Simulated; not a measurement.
Mo$_{2}$CH$_{2}$O$_{2}$:
```
CELL_PARAMETERS angstrom
      2.95545     0.00000     0.00000
     -1.47772     2.55949     0.00000
      0.00000     0.00000    41.00000
ATOMIC_POSITIONS crystal
  H  0.00000 0.00000 0.41117
  O  0.00000 0.00000 0.43483
  Mo 0.66667 0.33333 0.46951
  C  0.00000 0.00000 0.50000
  Mo 0.33333 0.66667 0.53049
  O  0.00000 0.00000 0.56517
  H  0.00000 0.00000 0.58883
```
The layer is periodic in x and y and isolated along z.

Relaxed with r²SCAN+D4. Special points in fractions of this cell's reciprocal vectors: Γ (0.000, 0.000, 0.000); M (0.500, 0.000, 0.000); K (0.333, 0.333, 0.000).

Question: List the band energies nearest the Fermi level at these points for DFT-r²SCAN+D4 with spin–orbit coupling with PAW potentials.

Answer: In eV from the Fermi level; about four levels below and three above (degenerate sets whole), none deeper than 8.9 eV; points with the same levels are listed once.

```json
[
 {"k": "Γ", "below": "-0.01 -0.01 0.00 0.00", "above": "1.17 1.17 1.20 1.20"},
 {"k": "M", "below": "-4.37 -4.37 -0.06 -0.06", "above": "1.10 1.10 1.55 1.55"},
 {"k": "K", "below": "-1.87 -1.87 -1.76 -1.76", "above": "0.44 0.44 0.61 0.61"}
]
```

Space group P-3m1 (M2XT2 MXene (hcp sites)-type). The layer was typed in or built on a layer type; whether it exists free-standing was not checked. Symmetry was held in the r²SCAN+D4 relaxation; whether a distortion lowers the energy is not shown. The run is not spin-polarised. No Hubbard U is applied.

Potentials: the later of the program's two PAW sets.
